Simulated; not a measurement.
A starting guess for Ir:

```
CELL_PARAMETERS angstrom
      0.00000     1.92000     1.92000
      1.92000     0.00000     1.92000
      1.92000     1.92000     0.00000
ATOMIC_POSITIONS crystal
  Ir 0.00000 0.00000 0.00000
```

### Question
What pressure does the unnamed program at the PBE level (PAW) find here?

### Answer
8.6 GPa.

### Question
Cell and atoms are relaxed under the start's symmetry. What changes?

### Answer
The volume grows by 2.4 % and the energy changes by -9 meV/atom; space group Fm-3m. Structure at the end of this first relaxation, on a 15×15×15 k-mesh:
```
CELL_PARAMETERS angstrom
      0.00000     1.93505     1.93505
      1.93505     0.00000     1.93505
      1.93505     1.93505     0.00000
ATOMIC_POSITIONS crystal
  Ir 0.00000 0.00000 0.00000
```

The PBE relaxation kept the symmetry of its start. The run is not spin-polarised. Scalar-relativistic: spin–orbit coupling is off unless named, which matters more the heavier the elements.

Potentials: the earlier of the program's two PAW sets.
